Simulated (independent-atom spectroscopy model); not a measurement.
## X-ray reflectivity of LiF / Si

Simulated: specular X-ray reflectivity by Parratt recursion with Névot-Croce roughness and Henke factors; no beam divergence or background; θ is the grazing angle of incidence, not 2θ. Photon energy 8047.8 eV; layers from the top.

```
layer  density (g/cm³)  thickness (nm)  roughness of its top (nm)
  LiF             2.63            36.7                       0.92
   Si             2.33       substrate                       0.49
```

(θ (°), log₁₀ R): (0.080, 0.00), (0.110, 0.00), (0.140, 0.00), (0.170, 0.00), (0.200, -0.01), (0.230, -0.22), (0.260, -1.00), (0.290, -1.26), (0.320, -1.62), (0.350, -1.79), (0.380, -1.97), (0.410, -2.22), (0.440, -2.36), (0.470, -2.46), (0.500, -2.65), (0.530, -2.82), (0.560, -2.89), (0.590, -3.00), (0.620, -3.19), (0.650, -3.30), (0.680, -3.35), (0.710, -3.47), (0.740, -3.65), (0.770, -3.72), (0.800, -3.77), (0.830, -3.90), (0.860, -4.07), (0.890, -4.12), (0.920, -4.16), (0.950, -4.31), (0.980, -4.48), (1.010, -4.51), (1.040, -4.55), (1.070, -4.72), (1.100, -4.88), (1.130, -4.89), (1.160, -4.93), (1.190, -5.12), (1.220, -5.28), (1.250, -5.27), (1.280, -5.31), (1.310, -5.52), (1.340, -5.69), (1.370, -5.65), (1.400, -5.70), (1.430, -5.93), (1.460, -6.11), (1.490, -6.04), (1.520, -6.08), (1.550, -6.36)

The reflectivity stays below one half from 0.26° on. Away from its ends the grid shows 2 minima deeper than 0.02 in log₁₀ R, and log₁₀ R is -6.4 at 1.55°.
